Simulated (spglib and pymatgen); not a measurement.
The cell below is in an arbitrary setting: basis, origin, orientation and order of atoms are not standard.

```cif
data_B2Rh2
_chemical_formula_sum 'B2 Rh2'
_space_group_name_H-M_alt 'P 1'
_space_group_IT_number 1
_cell_length_a 4.09568
_cell_length_b 3.37707
_cell_length_c 5.30841
_cell_angle_alpha 71.453
_cell_angle_beta 39.507
_cell_angle_gamma 90.000
loop_
_space_group_symop_operation_xyz
  'x, y, z'
loop_
_atom_site_label
_atom_site_type_symbol
_atom_site_fract_x
_atom_site_fract_y
_atom_site_fract_z
_atom_site_occupancy
B1 B 0.03367 0.59046 0.30398 1
B2 B 0.53367 0.59046 0.30398 1
Rh1 Rh 0.45033 0.92379 0.63731 1
Rh2 Rh 0.61700 0.25713 0.97065 1
```

**Question.** Reduce this cell to its standard setting and name the space group.

**Answer.** Hexagonal, point group 6/mmm, Pearson symbol hP4, NiAs type structure; the primitive cell holds 4 atoms. Sites, in one of the equivalent choices of origin:

Space group P6₃/mmc (No. 194); a = b = 3.377 Å, c = 4.096 Å, α = β = 90.00°, γ = 120.00°

| atom | site | symmetry | x | y | z |
|---|---|---|---|---|---|
| B | 2a | -3m. | 0.0000 | 0.0000 | 0.0000 |
| Rh | 2c | -6m2 | 0.3333 | 0.6667 | 0.2500 |

Structure: Materials Project mp-567164, relaxed with DFT. Analysis: spglib and pymatgen, 0.01 Å.
